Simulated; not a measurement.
An input:

Input:
```yaml
crystal:
  lattice:
    - [0.0, 2.7742504787, 2.7742504787]
    - [2.7742504787, 0.0, 2.7742504787]
    - [2.7742504787, 2.7742504787, 0.0]
  atoms:
    - { symbol: Mo, position: [0.0, 0.0, 0.0] }
    - { symbol: Te, position: [0.5, 0.5, 0.5] }
kpoints:
  mp_grid: { grid: [13, 13, 13] }
  band_path:
    path:
      - [[0.0, 0.0, 0.0], [0.5, 0.0, 0.5], [0.625, 0.25, 0.625]]  # Γ-X-U
      - [[0.375, 0.375, 0.75], [0.0, 0.0, 0.0], [0.5, 0.5, 0.5], [0.5, 0.25, 0.75], [0.5, 0.0, 0.5]]  # K-Γ-L-W-X
    npoints: 18
hamiltonian:
  xc: r2scan
  pseudopotentials: { paw: { folder: ./paw }, kind: paw }
scf:
  n_extra_bands: 8
  convergence: { dr2_threshold: 0.0000000001 }
  occupations: { method: gaussian, width: 0.05 }
checkpoint: { write: metal.run }
output:
  forces: true
  stress: true
  eigenvalues: true
  cutoff_correction: 700 eV
  dos:
    e_range: [-15.0, 12.0]
    de: 0.05
    nscf_kmesh: { grid: [19, 19, 19] }
    projected: { site_lists: { cell: [Mo, Te] } }
```

Q: How many symmetry operations and irreducible k-points will the run report?

A: 48 operations, 84 of 2197 k-points.

Q: With a cutoff of 500 eV, how many plane waves at Γ?

A: 1067.

It took roughly 24 core-seconds on shared server cores.

Space group Fm-3m (rock salt). The start of the workflow was typed in or built on a structure type; neither database checked (COD, Materials Project) lists it. Whether it is the stable phase at ambient conditions was not checked. The r²SCAN relaxation kept the symmetry of its start. At this level the phase is mechanically unstable. No spin polarisation was allowed. Its formation energy is positive at this level. Scalar-relativistic: spin–orbit coupling is off unless named, which matters more the heavier the elements.

Potentials: the earlier of the program's two PAW sets. The files were generated under PBE; for other functionals the program regenerates the frozen cores, and for LDA and PBEsol the local potential too.

The program is a plane-wave DFT code.
